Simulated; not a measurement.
Input file for the program:

Input:
```yaml
crystal:
  lattice:
    - [3.2738915458, 0.0, 0.0]
    - [-1.6369457729, 2.8352732479, 0.0]
    - [0.0, 0.0, 11.03617499]
  atoms:
    - { symbol: In, position: [0.0, 0.0, 0.0] }
    - { symbol: In, position: [0.0, 0.0, 0.5] }
    - { symbol: In, position: [0.3333333333, 0.6666666667, 0.25] }
    - { symbol: In, position: [0.6666666667, 0.3333333333, 0.75] }
kpoints:
  mp_grid: { grid: [14, 14, 4] }
  band_path:
    path:
      - [[0.0, 0.0, 0.0], [0.5, 0.0, 0.0], [0.3333333333, 0.3333333333, 0.0], [0.0, 0.0, 0.0], [0.0, 0.0, 0.5], [0.5, 0.0, 0.5], [0.3333333333, 0.3333333333, 0.5], [0.0, 0.0, 0.5]]  # Γ-M-K-Γ-A-L-H-A
      - [[0.5, 0.0, 0.5], [0.5, 0.0, 0.0]]  # L-M
      - [[0.3333333333, 0.3333333333, 0.5], [0.3333333333, 0.3333333333, 0.0]]  # H-K
    npoints: 12
basis: { xc_grid: 2 }
hamiltonian:
  xc: pbesol
  pseudopotentials: { kind: paw }
scf:
  n_extra_bands: 8
  convergence: { dr2_threshold: 0.0000000001 }
  occupations: { method: gaussian, width: 0.1 }
checkpoint: { write: metal.run }
output:
  forces: true
  stress: true
  eigenvalues: true
  cutoff_correction: 700 eV
  dos:
    e_range: [-15.0, 12.0]
    de: 0.05
    nscf_kmesh: { grid: [22, 22, 6] }
    projected: { site_lists: { cell: [In] } }
```

Output (shortened):

```
Pseudopotential: In, paw, valence charge 13
Functional definition: PBEsol
Crystal: 4 atoms, lattice volume = 102.442 Å³
Basis set: ecut = 420 eV, 2041 PW (Γ), exchange–correlation on 48×48×150 points (8 copies of the dense FFT grid, shifted against one another)
Bands: 34, of which v1, the nominal top of the filled ones, is band 26 counted from 1 (25 counted from 0)
Symmetry: 24 space group operations
Space group: P63/mmc (ITA 194), of the structure as read, at distance tolerance 4.7e-5 Å
k-points: 72 of 784
SCF iter   1: F=—  HF=-22101.635884 eV  |F-HF|=—  |Δ(HF+E_count)|=         —  Δρ=2.99e-3  dr2=9.13e-3  ethr=1.77e-3  ⟨swp⟩=6.8  Hψ=10585  notcnv=0  defer=13
preconditioner: auto → Kerker (q_TF=auto, 2.437 Å⁻¹)
SCF iter   2: F=—  HF=-22101.627148 eV  |F-HF|=—  |Δ(HF+E_count)|=   8.74e-3  Δρ=1.42e-3  dr2=2.57e-3  ethr=1.76e-5  ⟨swp⟩=2.2  Hψ=4911  notcnv=0  defer=18
SCF iter   3: F=—  HF=-22101.626097 eV  |F-HF|=—  |Δ(HF+E_count)|=   1.05e-3  Δρ=4.81e-4  dr2=1.57e-4  ethr=4.94e-6  ⟨swp⟩=2.0  Hψ=4161  notcnv=0  defer=18
SCF iter   4: F=—  HF=-22101.626092 eV  |F-HF|=—  |Δ(HF+E_count)|=   4.95e-6  Δρ=3.23e-4  dr2=1.02e-4  ethr=3.01e-7  ⟨swp⟩=2.0  Hψ=4173  notcnv=0  defer=18
SCF iter   5: F=—  HF=-22101.626053 eV  |F-HF|=—  |Δ(HF+E_count)|=   3.96e-5  Δρ=1.07e-4  dr2=1.06e-5  ethr=1.96e-7  ⟨swp⟩=2.8  Hψ=3994  notcnv=0  defer=18
SCF iter   6: F=—  HF=-22101.626045 eV  |F-HF|=—  |Δ(HF+E_count)|=   8.01e-6  Δρ=1.47e-5  dr2=2.23e-7  ethr=2.05e-8  ⟨swp⟩=2.0  Hψ=4028  notcnv=0  defer=18
SCF iter   7: F=—  HF=-22101.626046 eV  |F-HF|=—  |Δ(HF+E_count)|=   1.62e-6  Δρ=1.61e-6  dr2=3.09e-9  ethr=4.29e-10  ⟨swp⟩=2.0  Hψ=4178  notcnv=0  defer=18
SCF iter   8: F=—  HF=-22101.626046 eV  |F-HF|=—  |Δ(HF+E_count)|=  6.77e-10  Δρ=4.46e-7  dr2=1.97e-10  ethr=5.95e-12  ⟨swp⟩=2.0  Hψ=4026  notcnv=0  defer=18
SCF iter   9: F=-22101.626046 eV  HF=-22101.626046 eV  |F-HF|=2.55e-11  |Δ(HF+E_count)|=  5.46e-11  Δρ=2.04e-7  dr2=3.49e-11  ethr=1.00e-12  ⟨swp⟩=8.2  Hψ=9064  notcnv=0
SCF 1 converged in 9 iterations: F = -22101.626046 eV  dr2 = 3.49e-11
NSCF: frozen V_eff on 111 k-points
NSCF: frozen V_eff on 208 k-points
SCF converged after 9 iterations
Free energy (F): -22101.626046 eV
Harris-Foulkes:  -22101.626046 eV  (|F-HF|=2.55e-11)
Internal energy: -22101.618414 eV  (E = F + TS)
E sigma→0 (E₀):  -22101.622230 eV
Entropy (-TS):   -0.007632 eV (-1.908 meV/atom)
Estimated correction to a cutoff of 700 eV: -0.004946 eV
Fermi energy:    10.422672 eV
--- Per-component energies (eV) ---
  E_band       = -84.810955
  E_kinetic    = 967.378882
  E_local      = -4252.489237  (includes V_loc(G=0)·N_el)
  E_nonlocal   = 1469.510064
  E_hartree    = 1663.728953
  E_xc         = -856.998108
  E_vxc        = -402.691145  (∫ρ·V_xc dr)
  E_paw        = -16325.352576  (= ΣΔE_a)
  E_vpaw       = -1193.977965  (= ΣTr[D̂ρ^β])
  E_aug_tail   = 0.000100  (compensation charges beyond the density's cutoff)
  E_ewald      = -4768.340102
  E_core_change = 0.943610  (= ΣΔE_core)
  E_smearing   = -0.007632  (= −TS)
  E_closure    = 0.000000  (closes the sum)
  Σ components = -22101.626046   (vs F -22101.626046, Δ=0.00e0)
  [band-id]    e_kinetic+e_local+e_nonlocal+2·e_hartree+e_vxc+e_vpaw+e_augmentation_tail = -84.811393   (vs E_band -84.810955, Δ=-4.38e-4)
--- Forces (eV/Å), atoms counted from 1 ---
  atom   1  In     0.00000000     0.00000000     0.00000000
  atom   2  In     0.00000000     0.00000000     0.00000000
  atom   3  In     0.00000000     0.00000000     0.00000000
  atom   4  In     0.00000000     0.00000000     0.00000000
  max |Σ_I F_I| component: 3.70e-17 eV/Å
--- Stress (GPa, compression-positive) ---
        0.001152       0.000000       0.000000
        0.000000       0.001152       0.000000
        0.000000       0.000000       0.001559
  P = ⅓ Tr σ = 0.0013 GPa (0.013 kbar)
--- Band table (eV; the first three rows and the last of 72) ---
  k-point 0: bands = ["-4.2720", "-4.2444", "-4.2226", "-4.2132", "-4.1874", "-4.1874", "-4.1761", "-4.1761", "-4.1520", "-4.1520", "-4.1401", "-4.1401", "-4.0270", "-4.0270", "-3.9430", "-3.9430", "-3.9378", "-3.9378", "-3.8526", "-3.8526", "0.6764", …
  k-point 1: bands = ["-4.2689", "-4.2501", "-4.2194", "-4.2137", "-4.1838", "-4.1838", "-4.1744", "-4.1744", "-4.1546", "-4.1546", "-4.1451", "-4.1451", "-4.0187", "-4.0187", "-3.9714", "-3.9714", "-3.9082", "-3.9082", "-3.8597", "-3.8597", "0.7599", …
  k-point 2: bands = ["-4.2605", "-4.2605", "-4.2155", "-4.2155", "-4.1762", "-4.1762", "-4.1762", "-4.1762", "-4.1539", "-4.1539", "-4.1539", "-4.1539", "-3.9983", "-3.9983", "-3.9983", "-3.9983", "-3.8796", "-3.8796", "-3.8796", "-3.8796", "1.0117", …
  k-point 71: bands = ["-4.2783", "-4.2783", "-4.1978", "-4.1978", "-4.1323", "-4.1323", "-4.1213", "-4.1213", "-4.0524", "-4.0524", "-4.0313", "-4.0313", "-3.9847", "-3.9847", "-3.9605", "-3.9605", "-3.8762", "-3.8762", "-3.8459", "-3.8459", "7.0896", …
```

Cost: very roughly 50 core-seconds on shared cores.

Space group P6_3/mmc (dhcp (α-La type)). The first step of the workflow began from a Materials Project structure, measured or hypothetical; the Crystallography Open Database copy checked does not list it. It is not the phase usual at ambient conditions (space group No. 139). Symmetry was held in the PBEsol relaxation; its stability against distortions is not shown here. Scalar-relativistic: spin–orbit coupling is off unless named, which matters more the heavier the elements.

Potentials: the later of the program's two PAW sets.

The program is a plane-wave DFT code.
